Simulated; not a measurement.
An input and the part of its output that reports the observables at the nuclei.

The cell is a Materials Project structure (computed, not necessarily an observed phase).

```yaml
crystal:
  lattice:
    - [13.050215, 0.0, 0.0]
    - [0.0, 3.964236, 0.0]
    - [0.0, 0.0, 14.310917]
  atoms:
    - { symbol: Sb, position: [0.893586, 0.25, 0.737052] }
    - { symbol: Sb, position: [0.393586, 0.25, 0.762948] }
    - { symbol: Sb, position: [0.106414, 0.75, 0.262948] }
    - { symbol: Sb, position: [0.606414, 0.75, 0.237052] }
    - { symbol: Sb, position: [0.654277, 0.25, 0.614846] }
    - { symbol: Sb, position: [0.345723, 0.75, 0.385154] }
    - { symbol: Sb, position: [0.845723, 0.75, 0.114846] }
    - { symbol: Sb, position: [0.154277, 0.25, 0.885154] }
    - { symbol: Se, position: [0.214398, 0.25, 0.432159] }
    - { symbol: Se, position: [0.205312, 0.25, 0.707867] }
    - { symbol: Se, position: [0.794688, 0.75, 0.292133] }
    - { symbol: Se, position: [0.785602, 0.75, 0.567841] }
    - { symbol: Se, position: [0.705312, 0.25, 0.792133] }
    - { symbol: Se, position: [0.294688, 0.75, 0.207867] }
    - { symbol: Se, position: [0.040169, 0.25, 0.147198] }
    - { symbol: Se, position: [0.285602, 0.75, 0.932159] }
    - { symbol: Se, position: [0.540169, 0.25, 0.352802] }
    - { symbol: Se, position: [0.714398, 0.25, 0.067841] }
    - { symbol: Se, position: [0.459831, 0.75, 0.647198] }
    - { symbol: Se, position: [0.959831, 0.75, 0.852802] }
kpoints:
  mp_grid: { grid: [3, 7, 2] }
scf:
  occupations: { method: fermi_dirac, width: 0.02 }
hamiltonian:
  xc: pbe
  pseudopotentials: { kind: paw }
output:
  forces: true
  stress: true
  populations: true
  efg: { quadrupole_moments_barn: { Sb: -0.543 }, contact_densities: true }
```

```sh
dft run input.yaml --threads 2 --pin off --max-ram 5120MiB --backend cpu --events-out ev --progress --plain --runs-dir out
```

Of the output, the block on the nuclei alone is shown; the set-up, the SCF iterations, energies, forces and stress are cut. One atom of each set with nearly equal values is shown.

```
--- PAW observables at the nuclei: V_zz in 10²¹ V/m², potentials from the cell's mean, atoms counted from 1 ---
  atom   1  Sb V_zz =   -20.031986   η = 0.0559   by run symmetry: allowed   C_q = +263.0136 MHz
            electrostatic potential = -8402.903510 V   contact ρ = 1350157.383480 e/Å³
  atom   5  Sb V_zz =   -16.555377   η = 0.1736   by run symmetry: allowed   C_q = +217.3668 MHz
            electrostatic potential = -8402.987114 V   contact ρ = 1350157.849691 e/Å³
  atom   9  Se V_zz =   -28.589644   η = 0.3736   by run symmetry: allowed
            electrostatic potential = -4707.087414 V   contact ρ = 262892.008676 e/Å³
  atom  10  Se V_zz =   -43.185675   η = 0.1481   by run symmetry: allowed
            electrostatic potential = -4707.238783 V   contact ρ = 262892.113743 e/Å³
  atom  15  Se V_zz =   -29.898081   η = 0.2123   by run symmetry: allowed
            electrostatic potential = -4706.904050 V   contact ρ = 262892.189704 e/Å³
```

The run took 2.3 min of wall time (4.5 min of CPU time) and 2.4 GiB at its peak, on 2 threads of Arm Neoverse V2 (aarch64; 28 cores open to the job, memory cap 5.0 GiB, no GPU), a shared host with a load of 1.0 a core.

Without spin–orbit coupling (the program notes it for Sb) the gradients can shift by some per cent, and by up to a factor of two, as the program warns. With these PAW files V_zz is typically within 2 to 3 % of all-electron values, but misses above 10 % occur on Sb. With a gap of 0.5 eV on this mesh, the gradients can still move by some per cent as the k-mesh gets denser.
